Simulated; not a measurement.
The start is a generated cell, AlCu placed in the AFLOW prototype AB_hR6_160_3a_3a (as in SiC). The structure is fully relaxed (lattice and positions, P = 0) with PBEsol (plane waves to 420 eV, PAW, scalar-relativistic). First-step values are on the input's coarse k-mesh.

Input (later rounds restart from its end on a renewed k-mesh):
Input:
```yaml
crystal:
  lattice:
    - [1.6894063, 0.9753792, 8.2763709]
    - [-1.6894063, 0.9753792, 8.2763709]
    - [0, -1.9507583, 8.2763709]
  atoms:
    - { symbol: Cu, position: [0, 0, 0] }
    - { symbol: Cu, position: [0.22222, 0.22222, 0.22222] }
    - { symbol: Cu, position: [0.77778, 0.77778, 0.77778] }
    - { symbol: Al, position: [0.08333, 0.08333, 0.08333] }
    - { symbol: Al, position: [0.30556, 0.30556, 0.30556] }
    - { symbol: Al, position: [0.86111, 0.86111, 0.86111] }
basis: { ecutwfc: 420, ecutrho_ratio: 4, xc_grid: 2, fft_grid_basis: typed }
kpoints: { mp_grid: { grid: [11, 11, 11] } }
hamiltonian:
  xc: pbesol
  dispersion: none
  pseudopotentials: { kind: paw }
scf: { occupations: { method: fermi_dirac, width: 0.05 } }
relax: { f_tol: 0.01, max_steps: 100, cell: { stress_tol: 0.02 } }
output: { forces: true, stress: true }
```

Task: How large is the pressure on the unrelaxed cell, and of which sign?

Result: +53.5 GPa (positive: the cell is compressed).

Task: By how much does the energy per atom fall from start to end?

Result: 1.45 eV/atom.

The space group stays R3m (No. 160) (the run could not lower it), with 6 atoms in the primitive cell. Final values are on a 18×18×18 k-mesh of the relaxed cell. No spin polarisation in the result.

The run could not lose the symmetry of its start, so the end can be a saddle point.

The relaxed structure here is a generated cell of AlCu: the first start was made by placing the elements on the sites of a structure type, and the end was not matched to a known phase here, so it may be hypothetical.
